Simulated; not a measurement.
A run. Input:

Input:
```yaml
crystal:
  lattice:
    - [1.9604631031, 1.1318739003, 6.3917550987]
    - [-1.9604631031, 1.1318739003, 6.3917550987]
    - [0.0, -2.2637478006, 6.3917550987]
  atoms:
    - { symbol: Si, position: [0.9388532648, 0.9388532648, 0.9388532648] }
    - { symbol: Si, position: [0.0611467352, 0.0611467352, 0.0611467352] }
    - { symbol: Ge, position: [0.4359271046, 0.4359271046, 0.4359271046] }
    - { symbol: Ge, position: [0.5640728954, 0.5640728954, 0.5640728954] }
kpoints:
  mp_grid: { grid: [8, 8, 8] }
hamiltonian:
  xc: pbesol
  pseudopotentials: { paw: { folder: ./paw }, kind: paw }
scf:
  occupations: { method: fixed }
dielectric: {}
```

Output (shortened):

```
Pseudopotential: Si, paw, valence charge 4
Pseudopotential: Ge, paw, valence charge 14
Functional definition: PBEsol
Crystal: 4 atoms, lattice volume = 85.100 Å³
Basis set: ecut = 420 eV, 1701 PW (Γ), exchange–correlation on 96×96×96 points (8 copies of the dense FFT grid, shifted against one another)
Bands: 22, of which v1, the nominal top of the filled ones, is band 18 counted from 1 (17 counted from 0)
Symmetry: 12 space group operations
k-points: 150 of 512 (irreducible under 2 space group operations, time reversal used)
SCF iter   1: F=—  HF=-9750.236666 eV  |F-HF|=—  |Δ(HF+E_count)|=         —  Δρ=4.13e-2  dr2=1.28e0  ethr=3.10e-3  ⟨swp⟩=4.9  Hψ=14032  notcnv=0  defer=286
preconditioner: auto → Resta (q_TF=auto, 2.364 Å⁻¹)
SCF iter   2: F=—  HF=-9750.025499 eV  |F-HF|=—  |Δ(HF+E_count)|=   2.11e-1  Δρ=2.31e-2  dr2=3.90e-1  ethr=3.10e-3  ⟨swp⟩=2.0  Hψ=4792  notcnv=0  defer=288
SCF iter   3: F=—  HF=-9749.952918 eV  |F-HF|=—  |Δ(HF+E_count)|=   7.26e-2  Δρ=3.41e-3  dr2=2.78e-2  ethr=1.08e-3  ⟨swp⟩=2.5  Hψ=4557  notcnv=0  defer=298
SCF iter   4: F=—  HF=-9749.943348 eV  |F-HF|=—  |Δ(HF+E_count)|=   9.57e-3  Δρ=1.32e-3  dr2=1.16e-3  ethr=7.72e-5  ⟨swp⟩=2.8  Hψ=6480  notcnv=0  defer=300
SCF iter   5: F=—  HF=-9749.943842 eV  |F-HF|=—  |Δ(HF+E_count)|=   4.95e-4  Δρ=5.51e-4  dr2=2.35e-4  ethr=3.23e-6  ⟨swp⟩=2.0  Hψ=6396  notcnv=0  defer=300
SCF iter   6: F=—  HF=-9749.944104 eV  |F-HF|=—  |Δ(HF+E_count)|=   2.62e-4  Δρ=8.74e-5  dr2=9.75e-6  ethr=6.53e-7  ⟨swp⟩=3.0  Hψ=6290  notcnv=0  defer=300
SCF iter   7: F=—  HF=-9749.944112 eV  |F-HF|=—  |Δ(HF+E_count)|=   8.24e-6  Δρ=2.11e-5  dr2=2.30e-7  ethr=2.71e-8  ⟨swp⟩=2.0  Hψ=4500  notcnv=0  defer=80
SCF iter   8: F=—  HF=-9749.944120 eV  |F-HF|=—  |Δ(HF+E_count)|=   7.76e-6  Δρ=2.65e-6  dr2=4.49e-9  ethr=6.38e-10  ⟨swp⟩=2.0  Hψ=4497  notcnv=0  defer=14
SCF iter  10: F=-9749.944120 eV  HF=-9749.944120 eV  |F-HF|=5.46e-12  |Δ(HF+E_count)|=  9.64e-11  Δρ=5.68e-8  dr2=5.77e-12  ethr=1.00e-12  ⟨swp⟩=4.6  Hψ=11051  notcnv=0
SCF 1 converged in 10 iterations: F = -9749.944120 eV  dr2 = 5.77e-12
NSCF: frozen V_eff on 53 k-points
DFPT response loops at Γ: preconditioner auto → Resta (q_TF=auto, 2.364 Å⁻¹)  ε∞=13.6 (no band partly filled) …
── the response to a field inside a basis, on 12×12×12 k-points: an SCF that follows is theirs, and a resumed run solves both again ──
Crystal: 4 atoms, lattice volume = 85.100 Å³
Bands: 19, of which v1, the nominal top of the filled ones, is band 18 counted from 1 (17 counted from 0)
k-points: 182
SCF iter   1: F=—  HF=-9749.940160 eV  |F-HF|=—  |Δ(HF+E_count)|=         —  Δρ=1.54e-4  dr2=1.40e-5  ethr=1.00e-1
preconditioner: auto → Resta (q_TF=auto, 2.364 Å⁻¹)
SCF iter   2: F=—  HF=-9749.940160 eV  |F-HF|=—  |Δ(HF+E_count)|=   6.98e-7  Δρ=9.39e-5  dr2=5.61e-6  ethr=3.90e-8
SCF iter   3: F=—  HF=-9749.940160 eV  |F-HF|=—  |Δ(HF+E_count)|=   3.63e-7  Δρ=2.53e-5  dr2=6.24e-7  ethr=1.56e-8
SCF iter   4: F=-9749.940160 eV  HF=-9749.940160 eV  |F-HF|=3.55e-8  |Δ(HF+E_count)|=   1.52e-7  Δρ=6.67e-6  dr2=4.95e-8  ethr=1.73e-9
SCF 1 converged in 4 iterations: F = -9749.940160 eV  dr2 = 4.95e-8
DFPT response loops at Γ: preconditioner auto → Resta (q_TF=auto, 2.364 Å⁻¹)  ε∞=12.3 (no band partly filled) …
SCF converged after 10 iterations
Free energy (F): -9749.944120 eV
Harris-Foulkes:  -9749.944120 eV  (|F-HF|=5.46e-12)
Internal energy: -9749.944120 eV  (E = F + TS)
E sigma→0 (E₀):  -9749.944120 eV
Fermi energy:    7.369212 eV
--- Per-component energies (eV) ---
  E_band       = -308.373130
  E_kinetic    = 266.746919
  E_local      = -5009.652740  (includes V_loc(G=0)·N_el)
  E_nonlocal   = 485.349501
  E_hartree    = 2381.675013
  E_xc         = -253.849237
  E_vxc        = -225.764786  (∫ρ·V_xc dr)
  E_paw        = -4941.227724  (= ΣΔE_a)
  E_vpaw       = -588.402211  (= ΣTr[D̂ρ^β])
  E_aug_tail   = 0.000127  (compensation charges beyond the density's cutoff)
  E_ewald      = -2680.884976
  E_core_change = 1.898997  (= ΣΔE_core)
  E_smearing   =  0.000000  (= −TS)
  E_closure    = 0.000000  (closes the sum)
  Σ components = -9749.944120   (vs F -9749.944120, Δ=0.00e0)
  [band-id]    e_kinetic+e_local+e_nonlocal+2·e_hartree+e_vxc+e_vpaw+e_augmentation_tail = -308.373164   (vs E_band -308.373130, Δ=-3.46e-5)
--- Band table (eV; the first three rows and the last of 150) ---
  k-point 0: bands = ["-17.1493", "-17.0602", "-17.0602", "-17.0240", "-17.0240", "-17.0081", "-17.0081", "-16.9690", "-16.9690", "-16.9262", "-5.0461", "-2.8348", "0.1051", "6.0565", "6.0565", "7.3232", "7.3692", "7.3692", "8.2480", "9.0090", "9.8753", "9.8753"]
  k-point 1: bands = ["-17.1487", "-17.0610", "-17.0603", "-17.0243", "-17.0226", "-17.0082", "-17.0068", "-16.9694", "-16.9691", "-16.9252", "-4.8658", "-2.6826", "0.1965", "4.7487", "5.7762", "5.8117", "6.8193", "6.9654", "9.1452", "9.6512", "9.8701", "10.6015"]
  k-point 2: bands = ["-17.1470", "-17.0629", "-17.0604", "-17.0249", "-17.0194", "-17.0087", "-17.0039", "-16.9703", "-16.9693", "-16.9228", "-4.3349", "-2.2589", "0.2839", "3.2434", "3.7325", "5.3643", "5.9802", "5.9860", "9.0598", "9.3954", "10.5340", "11.8039"]
  k-point 149: bands = ["-17.1490", "-17.0604", "-17.0604", "-17.0242", "-17.0242", "-17.0081", "-17.0081", "-16.9687", "-16.9687", "-16.9264", "-4.3411", "-4.2004", "2.8039", "3.3992", "6.5354", "6.5354", "6.5433", "6.5433", "8.6551", "8.7164", "10.8194", "10.8194"]
--- Dielectric response (ions clamped): 3 representative field directions + reference, inside a basis on a mesh of 1728 k-points (Σ response iterations 15) ---
  ε∞ (high-frequency dielectric tensor):
       15.345479     0.000000     0.000000
        0.000000    15.345479     0.000000
        0.000000     0.000000    15.530869
  Born effective charges Z* (e; rows j = field, columns β = displacement):
    site 0:
         0.01079    0.00000    0.00000
         0.00000    0.01079    0.00000
         0.00000    0.00000   -0.16158
    site 1:
         0.01079    0.00000    0.00000
         0.00000    0.01079    0.00000
         0.00000    0.00000   -0.16158
    site 2:
        -0.01079    0.00000    0.00000
         0.00000   -0.01079    0.00000
         0.00000    0.00000    0.16158
    site 3:
        -0.01079    0.00000    0.00000
         0.00000   -0.01079    0.00000
         0.00000    0.00000    0.16158
  Z* charge neutrality: 8.313e-3 e pre-enforcement
  solved inside a basis spanned on kpoints, on 12×12×12 k-points transformed towards the longest dipole …
```

Cost: roughly 4 core-minutes on shared cores.

Space group R-3m. The start of the workflow was typed in or built on a structure type; neither database checked (COD, Materials Project) lists it. Whether it is the stable phase at ambient conditions was not checked. The cell was relaxed with PBEsol under the symmetry of its start; of distortions, only those at the zone centre were tested. Spin–orbit coupling is left out wherever it is not named.

Potentials: the earlier of the program's two PAW sets. The files were generated under PBE; for other functionals the program regenerates the frozen cores, and for LDA and PBEsol the local potential too.

The program is a plane-wave DFT code.
